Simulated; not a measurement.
Level of theory: DFT, r²SCAN, scalar-relativistic, no spin polarisation; plane waves to 600 eV with PAW datasets, 6×6×6 k-mesh, Gaussian smearing of 0.05 eV; PAW files: the program's generated set soft_2.

A crystal of composition XSe, relaxed at this level of theory, gives this pattern between 10° and 80°.

Cu Kα1 powder pattern (kinematic, no thermal factors).
```tsv
2θ (°)	relative intensity
20.91	11
22.08	56
30.59	100
38.74	33
42.56	9
44.43	10
45.04	9
48.45	15
50.15	26
58.90	20
60.89	8
63.69	7
65.12	24
70.13	6
70.49	10
74.10	2
77.11	8
79.21	2
```

Which lattice and cell does the pattern come from?

Hexagonal, space group P-6m2 (No. 187), a = 4.644 Å, b = 4.644 Å, c = 4.245 Å, α = 90.00°, β = 90.00°, γ = 120.00°. The line positions fix the lattice at most, not the space group, and lines under 1 % of the strongest aren't listed; this is the group of the computed cell.

The calculation on XSe, where X is one element, gave:

```
Band gap                                              : 2.15 eV
Smallest direct gap                                   : 2.15 eV
Bader charges                                         : X 1.46; Se -1.46 e
Formation energy from the elements (0 K, uncorrected) : -2.12 eV/atom
Bulk modulus (Birch–Murnaghan)                        : 33 GPa
Pressure derivative B0′                               : 4.3
Shear modulus (Hill)                                  : 15.6 GPa
Young's modulus                                       : 40 GPa
Poisson's ratio                                       : 0.30
Elastically stable                                    : yes
```

Sites: X on 1a, Se on 1f.

Which element is X?
A. Ra
B. Fr
C. Th
D. Ac

A. X is Ra, so the compound is RaSe.

This is a trial structure: the heavier alkaline earths' oxides and chalcogenides take the rock-salt structure.

Kohn–Sham gaps of semilocal functionals lie under measured ones, often by a third or more. No spin–orbit coupling, a notable omission for heavy elements.

Wall times with 2 atoms in the input, where recorded: r2SCAN fixed-volume relaxation (5 runs), 37 to 53 s each; r2SCAN single point, 64 s; r2SCAN elastic-constant run, 6.4 min. They ran on 2 threads (processor not recorded). Each time covers all that its run computed. The program was a development build.
